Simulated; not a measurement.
# Settings compared: RbAg$_{5}$TeSe$_{2}$

Input:

```yaml
crystal:
  lattice:
    - [4.327349, 0.0, 0.0]
    - [0.0, 4.327349, 0.0]
    - [0.0, 0.0, 11.278178]
  atoms:
    - { symbol: Rb, position: [0.5, 0.5, 0.5] }
    - { symbol: Te, position: [0.5, 0.5, 0.0] }
    - { symbol: Ag, position: [0.0, 0.0, 0.0] }
    - { symbol: Ag, position: [0.0, 0.5, 0.19644] }
    - { symbol: Ag, position: [0.5, 0.0, 0.19644] }
    - { symbol: Ag, position: [0.0, 0.5, 0.80356] }
    - { symbol: Ag, position: [0.5, 0.0, 0.80356] }
    - { symbol: Se, position: [0.0, 0.0, 0.31865] }
    - { symbol: Se, position: [0.0, 0.0, 0.68135] }
  symmetry: { tolerance: 0.0003 }
kpoints:
  mp_grid: { grid: [4, 4, 2], shift: [0, 0, 0] }
magnetization:
  spin_polarized: false
scf:
  occupations: { method: fermi_dirac }
hamiltonian:
  pseudopotentials: { kind: paw }
  xc: r2scan
basis:
  ecutwfc: 500
output:
  forces: true
  stress: true
  eigenvalues: true
```

Launch command:

```bash
dft run input.yaml --threads 1 --pin off --max-ram 2560MiB --backend cpu --events-out ev --progress --plain --runs-dir out
```

Origin of the cell: a known structure type with other elements, at an estimated volume, so it need not be a known compound.

The smearing width isn't typed, so it takes its default of 0.1 eV.

Output of this run (shortened):

```
SCF iter   1: F=—  HF=-59251.896805 eV  Δρ=8.66e-3  dr2=1.63e-1  dr2_τ=2.05e-2  defer=18
SCF iter   2: F=—  HF=-59251.968139 eV  Δρ=1.01e-2  dr2=2.46e-1  dr2_τ=8.98e-3  defer=83
SCF iter   3: F=—  HF=-59251.900876 eV  Δρ=1.76e-3  dr2=8.80e-3  dr2_τ=3.40e-4  defer=83
SCF iter   4: F=—  HF=-59251.899206 eV  Δρ=4.75e-4  dr2=1.39e-3  dr2_τ=4.04e-5  defer=35
SCF iter   5: F=—  HF=-59251.898893 eV  Δρ=1.28e-4  dr2=8.90e-5  dr2_τ=2.19e-6  defer=35
SCF iter   6: F=—  HF=-59251.899029 eV  Δρ=5.25e-5  dr2=3.33e-6  dr2_τ=4.98e-7  defer=35
SCF iter   7: F=—  HF=-59251.899030 eV  Δρ=1.42e-5  dr2=3.26e-7  dr2_τ=2.82e-8  defer=35
SCF iter   8: F=-59251.899030 eV  HF=-59251.899030 eV  Δρ=3.18e-6  dr2=2.01e-8  dr2_τ=2.33e-9
SCF 1 converged in 8 iterations: F = -59251.899030 eV  dr2 = 2.01e-8
SCF converged after 8 iterations
Free energy (F): -59251.899030 eV
Harris-Foulkes:  -59251.899030 eV  (|F-HF|=5.53e-9)
Internal energy: -59251.873710 eV  (E = F + TS)
E sigma→0 (E₀):  -59251.886370 eV
Entropy (-TS):   -0.025321 eV (-2.813 meV/atom)
Fermi energy:    11.397739 eV
--- Per-component energies (eV) ---
  E_band       = -2771.001925
  E_kinetic    = 3257.908317
  E_local      = -27650.911094  (includes V_loc(G=0)·N_el)
  E_nonlocal   = -914.127559
  E_hartree    = 13183.465951
  E_xc         = -1328.453399
  E_vxc        = -1788.071496  (∫ρ·V_xc dr)
  E_paw        = -30790.656975  (= ΣΔE_a)
  E_vpaw       = -2162.602788  (= ΣTr[D̂ρ^β])
  E_aug_tail   = -0.000145  (compensation charges beyond the density's cutoff)
  E_vtau       = 119.870644  (kinetic-family band-sum trace: ∫τ·v_τ [+ j·A + Jᵃ·Aᵃ] dr)
  E_ewald      = -15003.160640
  E_core_change = -5.938166  (= ΣΔE_core)
  E_smearing   = -0.025321  (= −TS)
  Σ components = -59251.899030   (vs F -59251.899030, Δ=0.00e0)
--- Forces (eV/Å), atoms counted from 1 ---
  atom   1  Rb     0.000000     0.000000     0.000000
[… 3 lines left out …]
  atom   5  Ag     0.000000     0.000000    -0.483237
  atom   6  Ag    -0.000000     0.000000     0.483237
  atom   7  Ag     0.000000     0.000000     0.483237
  atom   8  Se     0.000000     0.000000     1.222523
  atom   9  Se     0.000000     0.000000    -1.222523
  max |Σ_I F_I| component: 0.0 eV/Å
--- Stress (GPa, compression-positive) ---
        3.379900       0.000000       0.000000
        0.000000       3.379900       0.000000
        0.000000       0.000000       2.947927
  P = ⅓ Tr σ = 3.2359 GPa (32.359 kbar)
```

The same input was run again with these changes:

1. `scf.eigensolver.kind` default → davidson; `scf.n_extra_bands` default → 1
2. `basis.ecutrho_ratio` default → 8
3. `hamiltonian.xc` r2scan → pbe
4. `total_charge` default → 6; `scf.max_iter` default → 50

| run | end | SCF iterations | P (GPa) | max force component (eV/Å) | moment (μB) | ΔE(σ→0) (meV/atom) |
| --- | --- | --- | --- | --- | --- | --- |
| base | converged | 8 | 3.24 | 1.223 | – | 0 |
| 1 | converged | 8 | 3.24 | 1.222 | – | 0.00 |
| 2 | converged | 8 | 3.24 | 1.223 | – | 0.00 |
| 3 | converged | 7 | 4.36 | 1.332 | – | – |
| 4 | converged | 13 | – | 0.591 | – | – |

Energies are compared only where functional, datasets, charge and starting cell are the same.

Not properties of the system: run 4 (a charge that the system can't hold).

Caveats of the base run: no spin-orbit coupling, though heavy elements are present; the k mesh is coarse if the cell is a metal.

Run 4: charged cell with a uniform background, whose pressure depends on convention.

The base run ran for 30 s on 1 thread of Arm Neoverse V1 (shared host), peak memory 0.95 GiB, from the program's own first density.
